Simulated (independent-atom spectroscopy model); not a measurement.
**Ce₃Sn: ion backscattering**

Material: Ce₃Sn, density 7.484 g/cm³ (from a cell in the Crystallography Open Database). Simulated ion backscattering from a thin film (Rutherford cross sections with L'Ecuyer screening, mean atomic weights, no energy loss or resonances); ideal resolution, and atoms about as light as the ion give no peak.

Input settings:

```yaml
task: "rbs"
elements: ["Ce", "Sn"]
counts: [3, 1]
density: 7.484   # g/cm^3
ion: "He"
ion_energy: 2.0   # MeV
scattering_angle: 120   # deg
```

Conditions: 2 MeV ⁴He ions, scattering angle 120°.

| energy (keV) | assignment | relative intensity | kinematic factor | cross section (b/sr) |
| --- | --- | --- | --- | --- |
| 1808 | Sn | 24.8 | 0.9038 | 5.70 |
| 1836 | Ce | 100.0 | 0.9178 | 7.66 |

Question: How do the shares of the listed intensity compare with the atomic fractions?

Answer: Ce: 80.1 % of the intensity, 75.0 % of the atoms; Sn: 19.9 % of the intensity, 25.0 % of the atoms. The Rutherford cross section grows roughly as Z².
